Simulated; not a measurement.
Total density of states per atom from the unnamed program at the r²SCAN level (PAW), in 0.25 eV bins, energy from the Fermi level:

```
E (eV) | states/eV/atom
    -7.85 | ########## 0.61
    -7.60 | ############### 0.95
    -7.35 | ############################## 1.86
    -7.10 | ########## 0.61
    -6.85 | ################ 1.00
    -6.60 | ############ 0.75
    -6.35 | # 0.09
    -6.10 |  0.00
    -5.85 |  0.00
    -5.60 |  0.00
    -5.35 |  0.00
    -5.10 |  0.00
    -4.85 |  0.00
    -4.60 |  0.00
    -4.35 |  0.00
    -4.10 |  0.01
    -3.85 |  0.02
    -3.60 | # 0.04
    -3.35 | # 0.07
    -3.10 | ## 0.11
    -2.85 | ### 0.21
    -2.60 | ######### 0.56
    -2.35 | ######### 0.57
    -2.10 | ######## 0.50
    -1.85 | ######### 0.56
    -1.60 | ####################### 1.44
    -1.35 | ################ 1.02
    -1.10 | ############# 0.79
    -0.85 | ################# 1.07
    -0.60 | ####### 0.46
    -0.35 | ##### 0.30
    -0.10 | ##### 0.30
     0.15 | ###### 0.36
     0.40 | ######## 0.48
     0.65 | ############ 0.75
     0.90 | ############### 0.93
     1.15 | ###################### 1.37
     1.40 | ####################### 1.43
     1.65 | ########################## 1.61
     1.90 | ################### 1.19
     2.15 | #################### 1.24
     2.40 | ####################### 1.41
```

Question: Which of these materials gives this?
A. TeO2, fluorite
B. NiO, nearly rock salt
C. Ti2O, anti-CdI2 type
D. GePd, CsCl type

Answer: C, Ti2O, anti-CdI2 type. Within 0.5 eV of the Fermi level: Ti 3d 94 %. Projections are on Löwdin-orthogonalised atomic valence shells; empty p or d shells of many metals are not among them.

Space group P-3m1 (anti-CdI2 type). The first step of the workflow began from a Materials Project structure, measured or hypothetical; the Crystallography Open Database files this formula in space group No. 164, but the cells were not matched. Whether it is the stable phase at ambient conditions was not checked. The cell was relaxed with r²SCAN under the symmetry of its start; whether a distortion lowers the energy is not shown. The run is not spin-polarised. Without spin polarisation and U, an open-shell compound can come out a false metal.

Potentials: the later of the program's two PAW sets.
